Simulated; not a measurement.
HgF:
```xyz
4
Lattice="-1.8354 1.8354 5.4858 1.8354 -1.8354 5.4858 1.8354 1.8354 -5.4858" Properties=species:S:1:pos:R:3 pbc="T T T"
Hg     0.0000     0.0000     9.7042
Hg     0.0000     0.0000     1.2675
F      0.0000     0.0000     7.5601
F      0.0000     0.0000     3.4115
```

Relaxed with r²SCAN. Special points in fractions of this cell's reciprocal vectors: Γ (0.000, 0.000, 0.000); X (0.000, 0.000, 0.500); P (0.250, 0.250, 0.250); N (0.000, 0.500, 0.000); M (0.500, 0.500, -0.500); S (0.278, 0.722, -0.278); S0 (-0.278, 0.278, 0.278); R (-0.056, 0.056, 0.500); G (0.500, 0.500, -0.056).

### Question
List the band energies nearest the valence-band maximum at these points for the unnamed program at the r²SCAN level (PAW).

### Answer
In eV from the valence-band maximum; about four levels below and three above (degenerate sets whole), none deeper than 8.9 eV; points with the same levels are listed once.

```csv
k,below,above
Γ,-2.34 -2.34 -2.34 -2.34,4.20 6.67 10.16 10.16
X,-2.52 -2.48 -2.11 -0.01,4.96 5.45 5.82
P,-2.49 -2.49 -2.13 0.00,4.91 5.64 5.64
N,-2.00 -1.93 -1.60 -0.32,3.73 5.04 6.94
M,-2.33 -2.33 -2.20 -1.09,1.86 8.97 10.49 10.49
S,-2.09 -1.90 -1.33 -0.45,4.08 4.26 7.79
R,-2.46 -2.22 -2.02 0.00,4.84 5.46 5.89
```

Space group I4/mmm. The first step of the workflow began from a Materials Project structure, measured or hypothetical; the Crystallography Open Database files this formula in space group No. 139, but the cells were not matched. Its standing as an ambient phase is unchecked. The r²SCAN relaxation kept the symmetry of its start; whether a distortion lowers the energy is not shown. A crystal of weakly bound molecules computed without a dispersion correction: the cell and the soft elastic constants depend strongly on that. Scalar-relativistic: spin–orbit coupling is off unless named, which matters more the heavier the elements.

Potentials: the later of the program's two PAW sets.
